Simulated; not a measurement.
Calculated ¹⁷O NMR of the central transition for K₃ReMoO₈

Cell: a Materials Project structure (computed, not necessarily an observed phase).

Space group R3m:H (No. 160); a = 6.0241, c = 21.2311 Å, γ = 120.00°.

| site | Wyckoff | site symmetry | x | y | z |
| --- | --- | --- | --- | --- | --- |
| K1 | 3a | 3m | 0.0000 | 0.0000 | 0.3023 |
| K2 | 3a | 3m | 0.0000 | 0.0000 | 0.6945 |
| K3 | 3a | 3m | 0.0000 | 0.0000 | 0.5077 |
| Re | 3a | 3m | 0.0000 | 0.0000 | 0.0970 |
| Mo | 3a | 3m | 0.0000 | 0.0000 | 0.9052 |
| O6 | 3a | 3m | 0.0000 | 0.0000 | 0.8216 |
| O7 | 3a | 3m | 0.0000 | 0.0000 | 0.1788 |
| O8 | 9b | .m | 0.1748 | 0.8252 | 0.6010 |
| O10 | 9b | .m | 0.8245 | 0.1755 | 0.4032 |

One atom of each set is listed; the run and its k-mesh use a cell of 13 atoms with edges of 7.89, 7.89, 7.89 Å.

Computed with an electronic-structure code: DFT, r2SCAN, plane waves and PAW, scalar-relativistic, 500 eV cutoff, Γ-centred 4×4×4 k-points, Fermi–Dirac smearing 0.02 eV.

¹⁷O has I = 5/2 and Q = -25.58 mb (Pyykkö 2018); at 18.8 T its Larmor frequency is ν₀ = 108.6 MHz. Only the quadrupole interaction is simulated: positions count from each site's isotropic chemical shift, and J coupling is left out, as are shift anisotropy and dipolar coupling, which fast spinning averages.

**Question.** What does the ¹⁷O spectrum (fast magic-angle spinning) show for each site?

**Answer.** 

```json
{"site": "O6", "first shell": "1 Mo at 1.77 Å; also 1 K at 2.70 Å", "C_Q (MHz)": "-0.527", "η": "0.00", "P_Q (MHz)": "0.527", "δ_QIS (ppm)": "-0.141", "breadth (kHz)": "0.0328"}
{"site": "O7", "first shell": "1 Re at 1.74 Å; also 1 K at 2.62 Å", "C_Q (MHz)": "-1.65", "η": "0.00", "P_Q (MHz)": "1.65", "δ_QIS (ppm)": "-1.39", "breadth (kHz)": "0.322"}
{"site": "O8", "first shell": "1 Mo at 1.77 Å; also 4 K at 2.69–3.10 Å", "C_Q (MHz)": "-0.685", "η": "0.77", "P_Q (MHz)": "0.750", "δ_QIS (ppm)": "-0.286", "breadth (kHz)": "0.0708"}
{"site": "O10", "first shell": "1 Re at 1.74 Å; also 4 K at 2.82–3.14 Å", "C_Q (MHz)": "-1.80", "η": "0.21", "P_Q (MHz)": "1.81", "δ_QIS (ppm)": "-1.67", "breadth (kHz)": "0.410"}
```

δ_QIS = −(ν_Q²/30ν₀²)[I(I+1) − 3/4](1 + η²/3) × 10⁶ ppm with ν_Q = 3|C_Q|/[2I(2I−1)]; it falls as 1/B₀² in ppm, and the breadth as 1/B₀ in kHz.

An axis of threefold or higher order runs through O6 and O7, so V_zz lies along it and η is zero. At O10 V_zz points along its bond to Re (within 2°).

The largest force is 0.8 eV/Å, so the atoms aren't at the calculated equilibrium and relaxing them would move these values. Without spin–orbit coupling the gradients at and beside Re can be off by some per cent, at some sites by more.

The run behind this (13 atoms in its input) took 55 s on one thread of Arm Neoverse V2, with a peak memory of 1.4 GiB. The command was `dft run input.yaml --threads 1 --pin off --max-ram 2560MiB --backend cpu --events-out ev --progress --plain --runs-dir out`. The host was shared, and the program was a development build.
